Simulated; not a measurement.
Input:

Input:
```yaml
crystal:
  lattice:
    - [1.4101539362, 0.8141527547, 5.9323917421]
    - [-1.4101539362, 0.8141527547, 5.9323917421]
    - [0.0, -1.6283055093, 5.9323917421]
  atoms:
    - { symbol: Co, position: [0.5, 0.5, 0.5] }
    - { symbol: Pt, position: [0.0, 0.0, 0.0] }
    - { symbol: O, position: [0.8876473911, 0.8876473911, 0.8876473911] }
    - { symbol: O, position: [0.1123526089, 0.1123526089, 0.1123526089] }
kpoints:
  mp_grid: { grid: [17, 17, 17] }
hamiltonian:
  xc: r2scan
  pseudopotentials: { paw: { folder: ./paw }, kind: paw }
scf:
  occupations: { method: gaussian, width: 0.05 }
relax:
  f_tol: 0.01
  max_steps: 60
  cell: { stress_tol: 0.03 }
output: { eigenvalues: true }
```

Output (shortened):

```
basis.fft_grid_basis auto: the FFT boxes are laid along the combinations [[1, 0, -1], [0, 1, -1], [0, 0, 1]] of the cell's own vectors, 2.820, 2.820 and 6.152 …
Pseudopotential: Co, paw, valence charge 17
Pseudopotential: Pt, paw, valence charge 18
Pseudopotential: O, paw, valence charge 6
Functional definition: r2SCAN
Crystal: 4 atoms, lattice volume = 40.865 Å³
Basis set: ecut = 500 eV, 1023 PW (Γ), FFT grids on a1−a3, a2−a3, a3, exchange–correlation on 96×96×180 points (64 copies of the dense FFT grid, shifted against one another)
Bands: 29, of which v1, the nominal top of the filled ones, is band 24 counted from 1 (23 counted from 0)
Symmetry: 12 space group operations
Space group: R-3m (ITA 166), of the structure as read, at distance tolerance 3.4e-5 Å
k-points: 489 of 4913
SCF iter   1: F=—  HF=-18809.811438 eV  |F-HF|=—  |Δ(HF+E_count)|=         —  Δρ=4.08e-1  dr2=7.97e1  dr2_τ=1.15e0  ethr=3.10e-3  ⟨swp⟩=5.2  Hψ=50789  notcnv=0
preconditioner: auto → Kerker (q_TF=auto, 2.793 Å⁻¹)
SCF iter   2: F=—  HF=-18815.630450 eV  |F-HF|=—  |Δ(HF+E_count)|=    5.82e0  Δρ=5.75e-1  dr2=1.32e2  dr2_τ=4.54e0  ethr=3.10e-3  ⟨swp⟩=4.2  Hψ=36710  notcnv=0  defer=494
SCF iter   3: F=—  HF=-18806.762870 eV  |F-HF|=—  |Δ(HF+E_count)|=    8.87e0  Δρ=2.06e-1  dr2=1.39e1  dr2_τ=6.71e-1  ethr=3.10e-3  ⟨swp⟩=4.0  Hψ=34918  notcnv=0  defer=351
SCF iter   4: F=—  HF=-18806.087650 eV  |F-HF|=—  |Δ(HF+E_count)|=   6.75e-1  Δρ=4.13e-2  dr2=4.77e-1  dr2_τ=1.35e-1  ethr=3.10e-3  ⟨swp⟩=3.0  Hψ=32988  notcnv=0  defer=580
SCF iter   5: F=—  HF=-18806.075900 eV  |F-HF|=—  |Δ(HF+E_count)|=   1.18e-2  Δρ=4.02e-2  dr2=4.91e-1  dr2_τ=2.92e-2  ethr=1.01e-3  ⟨swp⟩=3.0  Hψ=30010  notcnv=0  defer=624
SCF iter   6: F=—  HF=-18806.080197 eV  |F-HF|=—  |Δ(HF+E_count)|=   4.30e-3  Δρ=1.81e-2  dr2=1.51e-1  dr2_τ=4.70e-3  ethr=1.01e-3  ⟨swp⟩=2.0  Hψ=15587  notcnv=0  defer=624
SCF iter   7: F=—  HF=-18806.088872 eV  |F-HF|=—  |Δ(HF+E_count)|=   8.67e-3  Δρ=1.21e-2  dr2=9.60e-2  dr2_τ=9.66e-4  ethr=3.22e-4  ⟨swp⟩=2.0  Hψ=19948  notcnv=0  defer=643
SCF iter   8: F=—  HF=-18806.081918 eV  |F-HF|=—  |Δ(HF+E_count)|=   6.95e-3  Δρ=4.65e-3  dr2=3.11e-2  dr2_τ=4.91e-4  ethr=2.04e-4  ⟨swp⟩=2.0  Hψ=15613  notcnv=0  defer=643
SCF iter  14: F=-18806.076639 eV  HF=-18806.076639 eV  |F-HF|=2.19e-9  |Δ(HF+E_count)|=   1.22e-7  Δρ=3.82e-6  dr2=5.91e-9  dr2_τ=4.62e-10  ethr=2.13e-10  ⟨swp⟩=9.1  Hψ=66956  notcnv=0
SCF 1 converged in 14 iterations: F = -18806.076639 eV  dr2 = 5.91e-9
relax step   1: F+E_penalty+E_count = -18806.07663893 eV  Δ(F+E_penalty+E_count) = +0.000e0 eV  max|allowed force component| = 3.822e-4 eV/Å  Δτ_max = 0.0000 Å  P = +0.101 GPa  Ω = 40.865 Å³  (14 SCF iters, dr2 threshold 1.00e-7 eV, accepted)
Crystal: 4 atoms, lattice volume = 40.876 Å³
iter 1 solved again at ethr=6.44e-9 eV; its pass at ethr=3.10e-3 eV (dr2=3.03e-6 eV) is discarded
SCF iter   1: F=—  HF=-18806.076629 eV  |F-HF|=—  |Δ(HF+E_count)|=         —  Δρ=7.77e-5  dr2=3.27e-6  dr2_τ=4.10e-6  ethr=6.44e-9  ⟨swp⟩=2.1  Hψ=58664  notcnv=0
preconditioner: auto → none
SCF iter   2: F=—  HF=-18806.076636 eV  |F-HF|=—  |Δ(HF+E_count)|=   6.87e-6  Δρ=2.46e-4  dr2=2.69e-5  dr2_τ=6.60e-7  ethr=6.44e-9  ⟨swp⟩=2.0  Hψ=24389  notcnv=0  recentre
SCF iter   3: F=—  HF=-18806.076633 eV  |F-HF|=—  |Δ(HF+E_count)|=   3.21e-6  Δρ=1.96e-5  dr2=1.01e-7  dr2_τ=7.93e-9  ethr=6.44e-9  ⟨swp⟩=2.1  Hψ=23422  notcnv=0
SCF iter   4: F=-18806.076633 eV  HF=-18806.076633 eV  |F-HF|=3.86e-9  |Δ(HF+E_count)|=   1.25e-8  Δρ=8.14e-6  dr2=1.72e-8  dr2_τ=6.26e-9  ethr=1.16e-10  ⟨swp⟩=5.1  Hψ=56091  notcnv=0
SCF 2 converged in 4 iterations: F = -18806.076633 eV  dr2 = 1.72e-8
relax step   2: F+E_penalty+E_count = -18806.07663277 eV  Δ(F+E_penalty+E_count) = +6.164e-6 eV  max|allowed force component| = 1.831e-3 eV/Å  Δτ_max = 0.0001 Å  P = +0.027 GPa  Ω = 40.876 Å³  energy of the carried Pulay correction = -1.076e-5 eV  (4 SCF …
Crystal: 4 atoms, lattice volume = 40.880 Å³
iter 1 solved again at ethr=3.25e-10 eV; its pass at ethr=3.10e-3 eV (dr2=1.53e-7 eV) is discarded
SCF iter   1: F=—  HF=-18806.076629 eV  |F-HF|=—  |Δ(HF+E_count)|=         —  Δρ=2.00e-5  dr2=1.44e-7  dr2_τ=5.02e-7  ethr=3.25e-10  ⟨swp⟩=2.0  Hψ=62458  notcnv=0
preconditioner: auto → none
SCF iter   2: F=—  HF=-18806.076630 eV  |F-HF|=—  |Δ(HF+E_count)|=   5.21e-7  Δρ=4.32e-5  dr2=7.90e-7  dr2_τ=2.68e-8  ethr=3.05e-10  ⟨swp⟩=2.0  Hψ=23257  notcnv=0  recentre
SCF iter   3: F=—  HF=-18806.076630 eV  |F-HF|=—  |Δ(HF+E_count)|=   9.26e-8  Δρ=1.10e-5  dr2=3.60e-8  dr2_τ=1.80e-9  ethr=3.05e-10  ⟨swp⟩=2.2  Hψ=20755  notcnv=0
SCF iter   4: F=-18806.076630 eV  HF=-18806.076630 eV  |F-HF|=4.77e-10  |Δ(HF+E_count)|=   6.65e-9  Δρ=3.47e-6  dr2=1.91e-9  dr2_τ=1.13e-9  ethr=6.71e-12  ⟨swp⟩=3.2  Hψ=59048  notcnv=0
SCF 3 converged in 4 iterations: F = -18806.076630 eV  dr2 = 1.91e-9
relax step   3: F+E_penalty+E_count = -18806.07662975 eV  Δ(F+E_penalty+E_count) = +3.013e-6 eV  max|allowed force component| = 8.640e-4 eV/Å  Δτ_max = 0.0000 Å  P = +0.002 GPa  Ω = 40.880 Å³  energy of the carried Pulay correction = -1.423e-5 eV  (4 SCF …
Crystal: 4 atoms, lattice volume = 40.880 Å³
iter 1 solved again at ethr=3.67e-8 eV; its pass at ethr=3.10e-3 eV (dr2=1.73e-5 eV) is discarded
SCF iter   1: F=—  HF=-18806.076640 eV  |F-HF|=—  |Δ(HF+E_count)|=         —  Δρ=3.58e-6  dr2=1.91e-9  dr2_τ=1.19e-9  ethr=3.67e-8  ⟨swp⟩=4.0  Hψ=96604  notcnv=0
preconditioner: auto → none
SCF iter   2: F=—  HF=-18806.076642 eV  |F-HF|=—  |Δ(HF+E_count)|=   2.25e-6  Δρ=1.95e-6  dr2=1.16e-9  dr2_τ=2.24e-10  ethr=4.07e-12  ⟨swp⟩=3.0  Hψ=32090  notcnv=0
SCF iter   3: F=—  HF=-18806.076642 eV  |F-HF|=—  |Δ(HF+E_count)|=  5.75e-10  Δρ=2.54e-6  dr2=3.40e-9  dr2_τ=1.21e-10  ethr=2.47e-12  ⟨swp⟩=2.0  Hψ=20100  notcnv=0  recentre
SCF iter   4: F=—  HF=-18806.076642 eV  |F-HF|=—  |Δ(HF+E_count)|=  2.84e-10  Δρ=1.31e-6  dr2=4.36e-10  dr2_τ=2.38e-11  ethr=2.47e-12  ⟨swp⟩=2.3  Hψ=19978  notcnv=0
SCF iter   5: F=—  HF=-18806.076642 eV  |F-HF|=—  |Δ(HF+E_count)|=    0.00e0  Δρ=3.39e-7  dr2=1.49e-11  dr2_τ=4.62e-12  ethr=1.00e-12  ⟨swp⟩=2.0  Hψ=15219  notcnv=0
SCF iter   6: F=-18806.076642 eV  HF=-18806.076642 eV  |F-HF|=0.00e0  |Δ(HF+E_count)|=  2.91e-11  Δρ=9.81e-8  dr2=2.19e-12  dr2_τ=4.57e-13  ethr=1.00e-12  ⟨swp⟩=5.3  Hψ=62125  notcnv=0
SCF 4 converged in 6 iterations: F = -18806.076642 eV  dr2 = 2.19e-12
relax step   4: F+E_penalty+E_count = -18806.07664218 eV  Δ(F+E_penalty+E_count) = -1.243e-5 eV  max|allowed force component| = 8.661e-4 eV/Å  Δτ_max = 0.0000 Å  P = +0.003 GPa  Ω = 40.880 Å³  stress off target by 2.98e-3 GPa  SCF on the basis re-selected at …
basis re-selected at this cell: Δ(F+E_penalty+E_count) = -1.243e-5 eV, ΔP = +0.000 GPa vs the last step
the relaxation is at rest under the 12 symmetry operations that the run kept from its start: a minimum is not shown …
SCF converged after 6 iterations
Free energy (F): -18806.076642 eV
Harris-Foulkes:  -18806.076642 eV  (|F-HF|=0.00e0)
Internal energy: -18806.076179 eV  (E = F + TS)
E sigma→0 (E₀):  -18806.076411 eV
Entropy (-TS):   -0.000463 eV (-0.116 meV/atom)
Fermi energy:    16.553255 eV
--- Per-component energies (eV) ---
  E_band       = -526.622018
  E_kinetic    = 1227.433337
  E_local      = -5461.505593  (includes V_loc(G=0)·N_el)
  E_nonlocal   = 747.511878
  E_hartree    = 2274.236953
  E_xc         = -447.964339
  E_vxc        = -630.053341  (∫ρ·V_xc dr)
  E_paw        = -11422.377521  (= ΣΔE_a)
  E_vpaw       = -999.639075  (= ΣTr[D̂ρ^β])
  E_aug_tail   = 0.001177  (compensation charges beyond the density's cutoff)
  E_vtau       = 41.155639  (kinetic-family band-sum trace: ∫τ·v_τ [+ j·A + Jᵃ·Aᵃ] dr)
  E_ewald      = -5722.821366
  E_core_change = -0.590705  (= ΣΔE_core)
  E_smearing   = -0.000463  (= −TS)
  E_closure    =  0.000000  (closes the sum)
  Σ components = -18806.076642   (vs F -18806.076642, Δ=0.00e0)
  [band-id]    e_kinetic+e_local+e_nonlocal+2·e_hartree+e_vxc+e_vpaw+e_augmentation_tail+e_vtau = -526.622073   (vs E_band -526.622018, Δ=-5.42e-5)
--- Forces (eV/Å), atoms counted from 1 ---
  atom   1  Co     0.00000000     0.00000000     0.00000000
  atom   2  Pt     0.00000000     0.00000000     0.00000000
  atom   3  O      0.00000000     0.00000000     0.00086611
  atom   4  O      0.00000000     0.00000000    -0.00086611
  max |Σ_I F_I| component: 0.0 eV/Å
--- Stress (GPa, compression-positive) ---
        0.002981       0.000000       0.000000
        0.000000       0.002981       0.000000
        0.000000       0.000000       0.001932
  P = ⅓ Tr σ = 0.0026 GPa (0.026 kbar)
--- Band table (eV; the first three rows and the last of 489) ---
  k-point 0: bands = ["-84.3993", "-82.9111", "-44.8209", "-44.8209", "-44.7756", "-38.3112", "-37.5900", "-37.5900", "-6.4242", "-4.4910", "6.4368", "9.1611", "9.6041", "9.6041", "11.6586", "12.8724", "12.8724", "13.1230", "13.1230", "13.9781", "13.9781", …
  k-point 1: bands = ["-84.3987", "-82.9109", "-44.8236", "-44.8215", "-44.7752", "-38.3100", "-37.6009", "-37.5927", "-6.3832", "-4.4881", "6.4912", "9.2667", "9.4746", "9.6256", "11.7703", "12.6105", "12.7234", "13.0817", "13.2274", "14.0224", "14.0414", …
  k-point 2: bands = ["-84.3968", "-82.9101", "-44.8312", "-44.8233", "-44.7739", "-38.3063", "-37.6320", "-37.6004", "-6.2638", "-4.4803", "6.6465", "9.1747", "9.5630", "9.6872", "11.9431", "12.0922", "12.4146", "12.9494", "13.4946", "13.9784", "14.1318", …
  k-point 488: bands = ["-84.3987", "-82.9109", "-44.8236", "-44.8215", "-44.7751", "-38.3100", "-37.6009", "-37.5927", "-6.1434", "-4.8555", "8.0818", "8.7864", "9.5322", "9.7763", "10.0330", "11.9428", "12.0940", "13.0733", "13.2234", "14.0702", "14.0881", …
--- Relaxed structure (3 steps of the walk, 3 accepted, 1 SCFs on fresh bases) ---
  F+E_penalty+E_count = -18806.07664218 eV   max|allowed force component| = 8.661e-4 eV/Å   (the final SCF, on the basis selected at the relaxed cell)
  cell:  # Å, volume = 40.8796 Å³
    - [1.4102883867268148, 0.8142303797283985, 5.93334908865078]
    - [-1.4102883867268148, 0.8142303797283985, 5.93334908865078]
    - [0.0, -1.6284607594067897, 5.933349088657643]
  atoms:
    - { symbol: Co, position: [0.5000000000000001, 0.5000000000000001, 0.5000000000000001] }
    - { symbol: Pt, position: [0.0, 0.0, 0.0] }
    - { symbol: O, position: [0.8876453957070122, 0.8876453957070122, 0.8876453957070121] }
    - { symbol: O, position: [0.11235460429298813, 0.11235460429298813, 0.11235460429298813] }
```

Cost: very roughly 2.6 core-minutes on shared cores.

Symmetry was held in the r²SCAN relaxation. No spin polarisation was allowed. No Hubbard U is applied. Scalar-relativistic: spin–orbit coupling is off unless named, which matters more the heavier the elements.

Potentials: the earlier of the program's two PAW sets. The files were generated under PBE; for other functionals the program regenerates the frozen cores, and for LDA and PBEsol the local potential too.

The program is a plane-wave DFT code.
